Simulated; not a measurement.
Consider the following.

CoAs:
```
CELL_PARAMETERS angstrom
      5.21920     0.00000     0.00000
      0.00000     3.45513     0.00000
      0.00000     0.00000     5.85718
ATOMIC_POSITIONS crystal
  Co 0.50130 0.75000 0.29465
  Co 0.49870 0.25000 0.70535
  Co 0.99870 0.25000 0.79465
  Co 0.00130 0.75000 0.20535
  As 0.79672 0.75000 0.58562
  As 0.20328 0.25000 0.41438
  As 0.70328 0.25000 0.08562
  As 0.29672 0.75000 0.91438
```
The run is spin-polarised, in the one order tried: ferromagnetic.

This is the r²SCAN-relaxed structure.

Q: All from r²SCAN in a plane-wave PAW code, unless another level is named. Give the Bader charges.

A: Co +0.19, As -0.19 e.

Space group Pnma. The workflow started from a Materials Project entry (that database holds measured and hypothetical structures alike); the Crystallography Open Database copy checked does not list it. The cell is of the MnP type, the structure CoAs is known to adopt at room temperature. The cell was relaxed with r²SCAN under the symmetry of its start; its stability against distortions is not shown here. Spin order of the final state: ferromagnetic, the only order run, not a proven ground state. Other orbital occupations within this spin state were not tried. For itinerant 3d metals, meta-GGAs of the SCAN family and hybrids are commonly reported to give too large moments.

Potentials: the later of the program's two PAW sets.
